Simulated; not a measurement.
## RaS, relaxed from a CuPt-type start to space group Fm-3m (read at 0.02 Å)

Method: PBE, scalar-relativistic; no spin polarisation; PAW, 600 eV, 6×6×6 k-mesh, Gaussian smearing of 0.05 eV; PAW files: the program's generated set soft_2.

```
Ra S
1.0
     2.34121    1.35170    3.83013
    -2.34121    1.35170    3.83013
     0.00000   -2.70339    3.83013
Ra S
1 1
Cartesian
  0.0000 0.0000 5.7452
  0.0000 0.0000 0.0000
```

This is a trial structure: the heavier alkaline earths' oxides and chalcogenides take the rock-salt structure.

The cell has space group Fm-3m (read at 0.01 Å). In it the stress is 0.02, 0.02, -0.04, 0.00, 0.00, 0.00 GPa and the largest force component 0.000 eV/Å. Each change below starts from this cell, without further relaxation. Stress is in GPa, positive in compression, in the order xx, yy, zz, yz, xz, xy; energies are counted from the cell above.

What happens when atom 1 (Ra) is moved by 0.12 Å along x?

The energy changes by 11.3 meV per cell, and the force on it along the shift is -0.191 eV/Å (−F/u = 1.59 eV/Å²). Stress: 0.18, 0.06, 0.10, -0.13, 0.00, 0.00. The gap on the mesh goes from 2.44 eV to 2.47 eV.
| atom | Fx (eV/Å) | Fy | Fz |
| --- | --- | --- | --- |
| Ra1 | -0.191 | 0.000 | 0.000 |
| S2 | 0.191 | 0.000 | 0.000 |
In a harmonic crystal the energy would rise by −½F·u = ½ × 1.59 × 0.12² eV = 11.5 meV, which matches.

What happens when atom 1 (Ra) is moved by 0.20 Å along y?

The energy changes by 32.2 meV per cell, and the force on it along the shift is -0.331 eV/Å (−F/u = 1.66 eV/Å²). Stress: 0.14, 0.46, 0.35, 0.38, 0.00, 0.00. The gap on the mesh goes from 2.44 eV to 2.49 eV.
```
atom  Fx (eV/Å)      Fy      Fz
 Ra1      0.000  -0.331  -0.017
  S2      0.000   0.331   0.017
```
In a harmonic crystal the energy would rise by −½F·u = ½ × 1.66 × 0.20² eV = 33.1 meV, which matches.

What stress follows from an engineering strain of 3 % in zz, atoms carried along?

-0.71, -0.71, -1.82, 0.00, 0.00, 0.00 GPa; the energy changes by 12.7 meV per cell. The gap on the mesh goes from 2.44 eV to 2.45 eV.
The change of the stress over the strain gives a clamped-atom stiffness of about 59 GPa for this component, a secant value that lies under the elastic constant in tension and over it in compression, by several per cent for each per cent of strain.
In a harmonic crystal the energy would rise by V(½Cε² − σ₀ε), with σ₀ the stress of the unstrained cell, = 12.6 meV, which matches.

A single strain component, atoms carried along, gave the stress 0.04, 0.04, -0.01, -0.02, 0.24, -0.66. Which component, and about how large?

An engineering strain of 3 % in xy; the energy changes by 4.5 meV per cell.

All atoms and the cell are disturbed at random:
```xyz
2
Lattice="2.3601 1.4741 3.8894 -2.2929 1.4046 3.8729 -0.0266 -2.6714 3.8080" Properties=species:S:1:pos:R:3 pbc="T T T"
Ra    0.0008    0.1184    5.7723
S     0.0195   -0.0147    0.0128
```
Give the energy change, the stress and the forces.

20.0 meV per cell; stress 0.30, -0.95, -0.46, -1.03, 0.12, -0.63 GPa. The gap on the mesh goes from 2.44 eV to 2.36 eV.
```
atom  Fx (eV/Å)      Fy      Fz
 Ra1      0.080  -0.050   0.061
  S2     -0.080   0.050  -0.061
```

All atoms and the cell are disturbed at random:
```
CELL_PARAMETERS angstrom
2.35990 1.33934 3.86804
-2.33750 1.28965 3.87188
-0.03183 -2.72652 3.90438
ATOMIC_POSITIONS crystal
Ra 0.48911 0.50525 0.48512
S 0.01089 0.99475 0.01488
```
Give the energy change, the stress and the forces.

34.5 meV per cell; stress -0.06, 0.10, -0.55, 0.24, 0.51, -0.69 GPa. The gap on the mesh goes from 2.44 eV to 2.46 eV.
| atom | Fx (eV/Å) | Fy | Fz |
| --- | --- | --- | --- |
| Ra1 | 0.156 | -0.091 | 0.249 |
| S2 | -0.156 | 0.091 | -0.249 |

Semilocal functionals underestimate band gaps, commonly by a third or more. For elements this heavy, spin–orbit coupling would shift levels and gaps; it isn't included here.

Cost: 7 timed runs behind this (PBE single point; inputs of 2 atoms) took 2.8 to 25 s of wall time each (median 13 s), on 2 threads of AMD EPYC 7R43 (Zen 3). Launch command: `dft run input.yaml --threads 2 --pin off --max-ram 3072MiB --backend cpu --events-out ev --progress --plain --runs-dir out`. The hosts were shared with other jobs. The program was a development build.
